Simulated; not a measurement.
## Calculated field gradients at the nuclei for GeSe₂O₆

The cell is a Materials Project structure (computed, not necessarily an observed phase), taken as it stands.

Space group Pa-3 (No. 205); a = 7.7981 Å.

```csv
site,Wyckoff,site symmetry,x,y,z
Ge,4b,.-3.,0.5000,0.5000,0.5000
Se,8c,.3.,0.8301,0.6699,0.3301
O,24d,1,0.7389,0.5285,0.4725
```

One atom of each set is listed.

Method: Kohn–Sham DFT, PBE, plane waves and PAW, scalar-relativistic, 420 eV cutoff, Γ-centred 3×3×3 k-points, Fermi–Dirac smearing 0.02 eV.

V_zz is the principal component of the electric field gradient with the largest magnitude, η = (V_xx − V_yy)/V_zz and C_Q = eQV_zz/h.

⁷³Ge: I = 9/2, Q = -196.0 mb; 17O: I = 5/2, Q = -25.58 mb. Nuclear quadrupole moments: year-2017 set (Pyykkö).

**Question.** Which values are expected at the nuclei?

**Answer.** 

```json
{"site": "Ge", "atoms": "4", "first shell": "6 O at 1.89 Å", "V_xx, V_yy, V_zz (10²¹ V/m²)": "-0.21, -0.21, 0.43", "η": "0.00", "C_Q (MHz)": "-2.03"}
{"site": "Se", "atoms": "8", "first shell": "3 O at 1.72 Å", "V_xx, V_yy, V_zz (10²¹ V/m²)": "16.00, 16.00, -32.0", "η": "0.00", "C_Q (MHz)": "–"}
{"site": "O", "atoms": "24", "first shell": "1 Se at 1.72 Å, 1 Ge at 1.89 Å, angle 124°", "V_xx, V_yy, V_zz (10²¹ V/m²)": "-3.64, -10.69, 14.33", "η": "0.49", "C_Q (MHz)": "-8.86"}
```

An axis of threefold or higher order runs through Ge and Se, so V_zz lies along it and η is zero.

Se has no stable isotope with a ground-state quadrupole moment in the table, so no C_Q is given.

At this cell the PBE pressure is 6 GPa, so with PBE the cell would grow if it were relaxed. The entry's cell may itself be off. The largest force is 0.6 eV/Å, so the atoms aren't at the calculated equilibrium and relaxing them would move these values.

Cost: the run behind this (36 atoms in its input) took 52 s of wall time on one thread of Arm Neoverse V1. Launch command: `dft run input.yaml --threads 1 --pin off --max-ram 2560MiB --backend cpu --events-out ev --progress --plain --runs-dir out`. The host was shared, so the time is rough. The program was a development build.
